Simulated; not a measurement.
## The Sr–Re system

These are results of an electronic-structure code, DFT PBE, scalar-relativistic, plane waves, PAW, not measurements. All cells share a 420 eV cutoff and Γ-centred k meshes spaced at most about 0.3 Å⁻¹ (about 0.25 or finer for metals, 2π included). No spin polarisation.

Energies over the elements count from the elements' standard structures at the same level, with no fitted energy shifts.

Temperature and zero-point effects are left out. These runs have no spin–orbit coupling, which can matter for Re.

Database cells and invented structures were relaxed alike (other known phases may be missing); the table has the lowest at each composition. The lowest database cell of Re (-0.002) lies slightly below the reference, and the hull starts from that value.

```tsv
phase	lowest structure	reached from	V (Å³/atom)	ΔE_f (eV/atom)	above hull (eV/atom)	gap on mesh (eV)
Sr3Re	P6_3/mmc (No. 194)	Ni3Sn (D0_19) type (P6_3/mmc)	33.1	0.974	0.974	0.00
Sr2Re	P6/mmm (No. 191)	AlB2 type (P6/mmm)	25.7	1.145	1.146	0.00
SrRe	Pm-3m (No. 221)	caesium chloride type (Pm-3m)	24.1	1.896	1.896	0.00
SrRe2	Fd-3m (No. 227)	cubic Laves (C15) type (Fd-3m)	20.0	0.582	0.583	0.00
SrRe3	Pm-3m (No. 221)	Cu3Au (L1_2) type (Pm-3m)	18.2	1.637	1.638	0.00
SrRe6	Im-3m (No. 229)	4-connected net of one element, guests in its cages	23.9	0.995	0.997	0.00
```

No compound lies below the elements; the nearest is SrRe2 at 0.582 eV/atom.

SrRe2 in this cell would release 0.58 eV/atom by parting into 33.3 % Sr + 66.7 % Re (shares of atoms). Sr3Re in this cell would release 0.97 eV/atom by parting into 75.0 % Sr + 25.0 % Re (shares of atoms). SrRe6 in this cell would release 1.00 eV/atom by parting into 14.3 % Sr + 85.7 % Re (shares of atoms). Some types were kept out of the candidates beforehand, so the set may lack a known form.
